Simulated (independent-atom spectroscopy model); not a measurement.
X-ray reflectivity of MoS₂ / NbN / B₄C / Si

Calculated: specular X-ray reflectivity by Parratt recursion with Névot-Croce roughness and Henke factors; no beam divergence or background; θ is the grazing angle of incidence, not 2θ. Photon energy 8047.8 eV; layers from the top.

```tsv
layer	density (g/cm³)	thickness (nm)	roughness of its top (nm)
MoS₂	4.79	18.2	0.21
NbN	7.35	4.69	0.35
B₄C	2.18	21.8	0.69
Si	2.33	substrate	0.8
```

```tsv
θ (°)	log₁₀ R
0.07	-0.01
0.09	-0.01
0.11	-0.02
0.13	-0.02
0.15	-0.03
0.17	-0.03
0.19	-0.04
0.21	-0.04
0.23	-0.05
0.25	-0.06
0.27	-0.08
0.29	-0.12
0.31	-0.21
0.33	-0.44
0.35	-1.31
0.37	-1.47
0.39	-0.83
0.41	-0.75
0.43	-0.86
0.45	-1.12
0.47	-1.60
0.49	-2.51
0.51	-2.10
0.53	-1.60
0.55	-1.40
0.57	-1.38
0.59	-1.47
0.61	-1.69
0.63	-2.04
0.65	-2.64
0.67	-3.59
0.69	-2.70
0.71	-2.27
0.73	-2.09
0.75	-2.06
0.77	-2.15
0.79	-2.35
0.81	-2.66
0.83	-3.13
0.85	-3.84
```

The reflectivity stays below one half from 0.33° on. Away from its ends the grid shows 3 minima deeper than 0.02 in log₁₀ R, and log₁₀ R is -3.8 at 0.85°.
